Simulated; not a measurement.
ScCo: frozen-core PAW against all-electron methods

```yaml
crystal:
  lattice:
    - [3.14226, 0.00000, 0.00000]
    - [0.00000, 3.14226, 0.00000]
    - [0.00000, 0.00000, 3.14226]
  atoms:
    - { symbol: Sc, position: [0.50000, 0.50000, 0.50000] }
    - { symbol: Co, position: [0.02205, 0.02205, 0.02205] }
```

Atoms are numbered in the order listed.

Structure from Materials Project entry mp-2212 (possibly hypothetical), not relaxed further. The listed cell was then made from it by scaling, straining or moving an atom.

Other magnetic orders may lie lower; this is the state that the run reached.

All numbers are computed: DFT, r2SCAN, PAW with the program's default frozen-core files, scalar-relativistic; DFT, r2SCAN, all-electron LAPW, scalar-relativistic.

For PAW: a Γ-centred 10×10×10 k mesh, Fermi–Dirac smearing of 0.05 eV, cutoff 500 eV, spin-polarised from start moments Sc1 -1, Co2 2 μB; the PAW files were made with PBE, and the program remakes their frozen cores for this functional. LAPW targets a basis error of 1 meV/atom. The runs share mesh, smearing and spin set-up. Plane-wave (PAW) pressures include the program's estimate of the Pulay term.

Stress and pressure are positive in compression.

The change that made this cell: atom 2 (Co) moved by (0.0693, 0.0693, 0.0693) Å.

PAW results:

```json
{"quantity": "pressure (GPa)", "PAW": "-0.03"}
{"quantity": "stress yz (GPa)", "PAW": "0.22"}
{"quantity": "stress xz (GPa)", "PAW": "0.22"}
{"quantity": "stress xy (GPa)", "PAW": "0.22"}
{"quantity": "force on Sc1, x (eV/Å)", "PAW": "0.324"}
{"quantity": "force on Co2, x (eV/Å)", "PAW": "-0.324"}
{"quantity": "moment of the cell (μB)", "PAW": "0.231"}
```

**Question.** What does full-potential LAPW give for the same quantities?

**Answer.** 
| quantity | LAPW |
| --- | --- |
| pressure (GPa) | 0.23 |
| stress yz (GPa) | 0.22 |
| stress xz (GPa) | 0.22 |
| stress xy (GPa) | 0.22 |
| force on Sc1, x (eV/Å) | 0.327 |
| force on Co2, x (eV/Å) | -0.327 |
| moment of the cell (μB) | 0.228 |

Of two timed runs behind this (inputs of 2 atoms), the shorter took 36 s of wall time and the longer 88 s, on one thread (processor not recorded). Launch command: `dft run input.yaml --threads 1 --pin off --max-ram 3072MiB --backend cpu --events-out ev --progress --plain --runs-dir out`. The program was a development build.
